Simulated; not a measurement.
In PBE (plane waves, PAW), BaTiO3 in the orthorhombic phase (Amm2; Ba on 2a, Ti on 2b, O on 4e, O on 2a) relaxes to a = 3.972 Å, b = 5.782 Å, c = 5.832 Å. Its formation energy from the elements is -3.09 eV/atom, with no fitted shifts.

It is gapped at this level: 2.39 eV (indirect).

This is a known low-temperature phase of the composition, computed here at zero pressure and temperature. Symmetry was held in the PBE relaxation; its stability against distortions is not shown here. No spin polarisation was allowed. The references are the lowest solids computed at this level, not always the standard phases (solids in place of the gases). Scalar-relativistic: spin–orbit coupling is off unless named, which matters more the heavier the elements.

Potentials: the later of the program's two PAW sets.
